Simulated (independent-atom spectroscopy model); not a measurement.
**Neutron scattering length density of Ga₂CoS₄**

Material: Ga₂CoS₄, density 3.684 g/cm³ (from a DFT-relaxed cell). Computed from tabulated neutron scattering lengths and cross sections; absorption goes as the wavelength, and magnetic scattering is left out.

Wavelength 2.5 Å.

* Scattering length density: 1.93 × 10⁻⁶ Å⁻²
* Critical q: 0.00986 Å⁻¹
* Absorption coefficient: 0.423 cm⁻¹
* Incoherent coefficient: 0.0350 cm⁻¹
* N × coherent cross section (no crystal structure): 0.124 cm⁻¹
* 1/e length, absorption and incoherent: 21.8 mm
* X-ray scattering length density at Cu Kα (rₑNΣf₁, Henke): 28.6 × 10⁻⁶ Å⁻²
